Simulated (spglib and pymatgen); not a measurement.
Space group P-3m1 (No. 164); a = b = 4.7611 Å, c = 7.7286 Å, α = β = 90.00°, γ = 120.00°

```json
[
 {"atom": "Ca", "site": "1a", "symmetry": "-3m.", "x": "0.0000", "y": "0.0000", "z": "0.0000"},
 {"atom": "Mg", "site": "2d", "symmetry": "3m.", "x": "0.6667", "y": "0.3333", "z": "0.3723"},
 {"atom": "Bi", "site": "2d", "symmetry": "3m.", "x": "0.3333", "y": "0.6667", "z": "0.2418"}
]
```

**Question.** Which reflections appear in the electron diffraction pattern down [1 -1 0]?

**Answer.** one of each Friedel pair, out to 0.84 1/Å (kinematic intensities, thin crystal, no double diffraction; above 0.5 % of the strongest):

```tsv
hkl	g (1/Å)	d (Å)	I (%)
001	0.129	7.729	2.1
002	0.259	3.864	46
003	0.388	2.576	3.6
110	0.420	2.381	100
112	0.493	2.027	23
1 1 -2	0.493	2.027	23
004	0.518	1.932	30
113	0.572	1.748	1.3
1 1 -3	0.572	1.748	1.3
005	0.647	1.546	7.8
114	0.667	1.500	19
1 1 -4	0.667	1.500	19
115	0.771	1.296	5.2
1 1 -5	0.771	1.296	5.2
006	0.776	1.288	8.4
220	0.840	1.190	25
```

Coordinates from mp-29208 of the Materials Project (computed, not measured). By spglib and pymatgen, symprec 0.01 Å.
